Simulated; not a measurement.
The relaxed structure here is a generated cell of IrO2: the first start was made by placing the elements on the sites of a structure type, and the end was not matched to a known phase here, so it may be hypothetical. Known forms of IrO2 include space group No. 136.

The end point of a relaxation of IrO₂. Calculation: PBE (plane waves to 420 eV, PAW, scalar-relativistic).

```cif
data_Ir4O8
_chemical_formula_sum 'Ir4 O8'
_space_group_name_H-M_alt 'P 1'
_space_group_IT_number 1
_cell_length_a 4.28935
_cell_length_b 4.28935
_cell_length_c 8.77600
_cell_angle_alpha 90.000
_cell_angle_beta 90.000
_cell_angle_gamma 120.000
loop_
_space_group_symop_operation_xyz
  'x, y, z'
loop_
_atom_site_label
_atom_site_type_symbol
_atom_site_fract_x
_atom_site_fract_y
_atom_site_fract_z
_atom_site_occupancy
Ir1 Ir 0.33333 0.66667 0.92079 1
Ir2 Ir 0.66667 0.33333 0.42079 1
Ir3 Ir 0.66667 0.33333 0.07921 1
Ir4 Ir 0.33333 0.66667 0.57921 1
O1 O 0.00000 0.00000 0.00000 1
O2 O 0.00000 0.00000 0.50000 1
O3 O 0.84127 0.15873 0.25000 1
O4 O 0.68254 0.84127 0.75000 1
O5 O 0.84127 0.68254 0.25000 1
O6 O 0.15873 0.84127 0.75000 1
O7 O 0.31746 0.15873 0.25000 1
O8 O 0.15873 0.31746 0.75000 1
```

Find the space group and the Wyckoff positions (tolerance 0.01 Å).

Space group P6₃/mmc (No. 194); a = 4.2894 Å, b = 4.2894 Å, c = 8.7760 Å, α = 90.00°, β = 90.00°, γ = 120.00°

```csv
atom,site,symmetry,x,y,z
Ir,4f,3m.,0.6667,0.3333,0.0792
O,2a,-3m.,0.0000,0.0000,0.0000
O,6h,mm2,0.3175,0.1587,0.2500
```

Give the shortest distances between elements (the closest pairs, up to four, under 3.6 Å).

Ir–O 1.98 Å; O–O 2.04 Å; Ir–Ir 2.84 Å.

| Quantity | Result |
|---|---|
| Volume per atom | 11.65 Å³ |
| Band gap | zero (metallic) |
| Density of states at the Fermi level | about 0.64 states/eV/atom (0.05 eV Fermi–Dirac broadening, 10×10×5 k-mesh) |

No spin polarisation in the result. No Hubbard U is applied.

The run could not lose the symmetry of its start: the end is stationary, and may be a saddle point rather than a minimum.
